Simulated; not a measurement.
W2CF2:
```
CELL_PARAMETERS angstrom
      2.97925     0.00000     0.00000
     -1.48962     2.58010     0.00000
      0.00000     0.00000    37.00000
ATOMIC_POSITIONS crystal
  F  0.00000 0.00000 0.42549
  W  0.66667 0.33333 0.46733
  C  0.00000 0.00000 0.50000
  W  0.33333 0.66667 0.53267
  F  0.00000 0.00000 0.57451
```
Free-standing layer in the xy plane with vacuum along z and no interaction between images.

Relaxed with PBE. Special points in fractions of this cell's reciprocal vectors: Γ (0.000, 0.000, 0.000); M (0.500, 0.000, 0.000); K (0.333, 0.333, 0.000).

Task: List the band energies nearest the Fermi level at these points for plane-wave PAW PBE with spin–orbit coupling.

Result: In eV from the Fermi level; about four levels below and three above (degenerate sets whole), none deeper than 8.9 eV; points with the same levels are listed once.

```tsv
k	below	above
Γ	-1.22 -1.22 -0.26 -0.26	0.03 0.03 1.01 1.01
M	-5.02 -5.02 -4.33 -4.33	0.35 0.35 1.20 1.20
K	-2.08 -2.08 -1.83 -1.83	0.11 0.11 1.05 1.05 1.06 1.06
```

Space group P-3m1 (M2XT2 MXene (hcp sites)-type). The layer was typed in or built on a layer type; whether it exists free-standing was not checked. The cell was relaxed with PBE under the symmetry of its start. In PBE without spin–orbit coupling this symmetric structure is dynamically unstable (imaginary phonons at Γ). No spin polarisation was allowed. No Hubbard U is applied.

Potentials: the later of the program's two PAW sets.
